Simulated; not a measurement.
# Lu3ScI4O4: frames of a relaxation, 3 Lu, 1 Sc on the 4 sites of Lu, cell and atoms relaxed

Level of theory: PBE, no spin polarisation, scalar-relativistic; plane waves to 420 eV (PAW set soft_2), k-mesh 4×4×2.

Positions in Å and forces in eV/Å; free energies count from the last frame, each frame in a plane-wave basis chosen at its own cell.

```
12
Lattice="3.846 -3.846 0.000 3.846 3.846 0.000 0.000 0.000 10.183" Properties=species:S:1:pos:R:3:forces:R:3 pbc="T T T" step=1 dE=0.167eV
Sc    1.905    0.034    1.046    0.054   -0.152   -1.247
Lu    5.756   -0.009    1.044    0.083    0.284    0.600
Lu    3.855   -1.897    9.112   -0.138   -0.096    0.014
Lu    3.868    1.931    9.118   -0.043    0.149   -0.299
O     3.822    0.052    0.003   -0.388   -0.627    0.290
O    -0.013   -0.002   -0.007    0.811    0.269    0.300
O     1.940    1.919    0.010   -0.469   -0.527    0.186
O     1.933   -1.909   -0.001    0.065    0.658    0.293
I     5.776   -0.004    7.232   -0.036    0.020   -0.115
I     1.917    0.003    7.176    0.030    0.000   -0.013
I     3.808   -1.928    2.973    0.077   -0.006   -0.089
I     3.833    1.909    2.931   -0.046    0.029    0.081
```

```
12
Lattice="3.846 -3.846 0.001 3.845 3.845 -0.002 -0.001 -0.003 10.237" Properties=species:S:1:pos:R:3:forces:R:3 pbc="T T T" step=6 dE=0.000eV
Sc    1.918    0.010    0.925    0.000   -0.001    0.001
Lu    5.764    0.009    1.123    0.000   -0.001    0.000
Lu    3.840   -1.918    9.169    0.001   -0.002    0.001
Lu    3.840    1.928    9.168    0.000   -0.001   -0.001
O     3.816    0.008    0.014   -0.001    0.001   -0.001
O     0.020    0.009    0.014    0.002    0.001    0.000
O     1.918    1.907    0.013   -0.001   -0.002    0.000
O     1.918   -1.890    0.015    0.001    0.002    0.000
I     5.763    0.004    7.264    0.000    0.000    0.001
I     1.917    0.004    7.234    0.000    0.000    0.001
I     3.842   -1.917    2.956    0.000    0.001   -0.001
I     3.840    1.928    2.955    0.000    0.001    0.000
```

The PBE cell relaxation behind this (12 atoms in its input) took 1.7 min of wall time on 8 threads of Arm Neoverse V1, with a peak memory of 1.8 GiB. Command: `dft run input.yaml --threads 8 --pin off --max-ram 14336MiB --backend cpu --events-out ev --progress --plain --runs-dir out`. The host was shared with other jobs. The program was a development build.
